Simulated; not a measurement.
A starting guess for Sr:

```yaml
crystal:
  lattice:
    - [0.00000, 3.04000, 3.04000]
    - [3.04000, 0.00000, 3.04000]
    - [3.04000, 3.04000, 0.00000]
  atoms:
    - { symbol: Sr, position: [0.00000, 0.00000, 0.00000] }
```

What pressure does LDA (plane waves, PAW) find here?

-1.6 GPa.

Cell and atoms are relaxed under the start's symmetry. What changes?

The volume shrinks by 13.0 % and the energy changes by -41 meV/atom; space group Fm-3m. Structure at the end of this first relaxation, on a coarse k-mesh:
```yaml
crystal:
  lattice:
    - [0.00000, 2.90256, 2.90256]
    - [2.90256, 0.00000, 2.90256]
    - [2.90256, 2.90256, 0.00000]
  atoms:
    - { symbol: Sr, position: [0.00000, 0.00000, 0.00000] }
```

The LDA relaxation kept the symmetry of its start.

Potentials: the earlier of the program's two PAW sets. The files were generated under PBE; for other functionals the program regenerates the frozen cores, and for LDA and PBEsol the local potential too.
